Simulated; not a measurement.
FGe2:
```
CELL_PARAMETERS angstrom
      4.06178     0.00000     0.00000
     -2.03089     3.51761     0.00000
      0.00000     0.00000    41.00000
ATOMIC_POSITIONS crystal
  Ge 0.66667 0.33333 0.45242
  Ge 0.00000 0.00000 0.47013
  Ge 0.00000 0.00000 0.52987
  Ge 0.33333 0.66667 0.54758
  F  0.66667 0.33333 0.41009
  F  0.33333 0.66667 0.58991
```
Free-standing layer in the xy plane with vacuum along z and no interaction between images.

Relaxed with r²SCAN+D4. Plane-wave PAW r²SCAN+D4 gives a gap of 0.46 eV.

Q: What gap does HSE06 give on the same cell (PAW)?

A: 0.87 eV, 0.41 eV more. The hybrid was solved on a coarser mesh and at special points; its gap is the smallest among all of these.

```json
[
 {"k": "Γ", "v1 r²SCAN+D4": "0.00", "c1 r²SCAN+D4": "0.46", "v1 HSE06": "0.00", "c1 HSE06": "0.87"},
 {"k": "M", "v1 r²SCAN+D4": "-1.34", "c1 r²SCAN+D4": "1.37", "v1 HSE06": "?", "c1 HSE06": "?"},
 {"k": "K", "v1 r²SCAN+D4": "-1.81", "c1 r²SCAN+D4": "3.27", "v1 HSE06": "?", "c1 HSE06": "?"}
]
```

Q: Top valence (v1) and lowest conduction level (c1) in eV from each method's valence maximum (which need not be a listed point): supply the withheld HSE06 values.

A: 
- M, v1 HSE06: -1.41
- M, c1 HSE06: 1.74
- K, v1 HSE06: -1.90
- K, c1 HSE06: 3.72

Cost on shared cores: the r²SCAN+D4 run (SCF on a 12×12×1 mesh, then bands and DOS) around 5 core-minutes (rough), the HSE06 run (SCF on 6×6×1, then a few points) roughly 20 core-minutes; the tasks are unlike.

Space group P-3m1 (diamond (111) sheet of 2 bilayers). The layer was typed in or built on a layer type; whether it exists free-standing was not checked. The cell was relaxed with r²SCAN+D4 under the symmetry of its start; its stability against distortions is not shown here. Scalar-relativistic: spin–orbit coupling is off unless named, which matters more the heavier the elements.

Potentials: the later of the program's two PAW sets.
